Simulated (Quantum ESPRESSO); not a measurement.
```
HfPbO3
1.0
    4.15548     0.00000     0.00000
    0.00000     4.15548     0.00000
    0.00000     0.00000     4.15548
Hf Pb O
1 1 3
Direct
  0.50000   0.50000   0.50000
  0.00000   0.00000   0.00000
  0.00000   0.50000   0.50000
  0.50000   0.00000   0.50000
  0.50000   0.50000   0.00000
```
Geometry: a computed entry of the Materials Project; it was not checked against measured cells. It is HfPbO3 in Pm-3m; whether this form has been observed was not checked. Stability against distortions was not tested. The run has no spin polarisation.

A lattice sum over point charges, one formal value an element (Hf +4, Pb +2, O -2), with no Sternheimer factor, costs far less than a self-consistent run. Taken along the main axis of each site's self-consistent tensor, it gives:

| site | V along that axis, point charges (a.u.) |
|---|---|
| O (atoms 3, 4, 5) | 0.177 |

Task: How do the values of PBE PAW (JTH datasets; density from pw.x of a modified build of Quantum ESPRESSO, gradients reconstructed from it by a script) compare?

Result: 
```tsv
site	Vzz, PAW (a.u.)	PAW over point charges
O	-0.240	-1.4
```
Along that axis the sign differs on O.  Cores are frozen. Against all-electron runs on small test molecules, this scheme's |Vzz| missed by −2 to +6 % on O.
